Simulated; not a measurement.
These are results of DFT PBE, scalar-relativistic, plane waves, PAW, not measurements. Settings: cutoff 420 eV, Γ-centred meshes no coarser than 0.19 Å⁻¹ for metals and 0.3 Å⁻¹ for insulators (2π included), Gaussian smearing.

These are static lattice energies at zero pressure. Larger cells and other orderings weren't all tried, so the list isn't exhaustive. For metals, differences of a few meV/atom aren't resolved. No run is spin-polarised.

6 distinct structures were compared, and 3 of them are shown here.

(1) Order these relaxed structures of ZrCu by energy, lowest first, with the energy over the lowest of them.
A.

```
Zr Cu
1.0
     1.62200   -5.25578    0.00000
     1.62200    5.25578    0.00000
     0.00000    0.00000    4.13754
Zr Cu
2 2
Direct
  0.15260 0.84740 0.25000
  0.84740 0.15260 0.75000
  0.43008 0.56992 0.25000
  0.56992 0.43008 0.75000
```

B.

```
Zr Cu
1.0
     3.27090    0.00000    0.00000
     0.00000    3.27090    0.00000
     0.00000    0.00000    3.27090
Zr Cu
1 1
Direct
  0.50000 0.50000 0.50000
  0.00000 0.00000 0.00000
```

C.

```
Zr Cu
1.0
     4.53354    0.00000    0.00000
     0.00000    3.19221    0.00000
     0.00000    0.00000    4.81583
Zr Cu
2 2
Cartesian
  3.4002 0.0000 3.4924
  1.1334 0.0000 1.3234
  3.4002 1.5961 0.9173
  1.1334 1.5961 3.8985
```

Answers

(1) A (0 meV/atom), C (16 meV/atom), B (24 meV/atom).

Cost: 11 of the runs behind this (PBE cell relaxation) took 4.4 s to 15 min of wall time each (median 3 min), on 1 to 4 threads of various AMD EPYC and Intel Xeon processors (where recorded). Launch command of the longest: `dft run input.yaml --threads 1 --pin off --max-ram 2560MiB --backend cpu --events-out ev --progress --plain --runs-dir out`. Some hosts were shared with other jobs. The program was a development build.
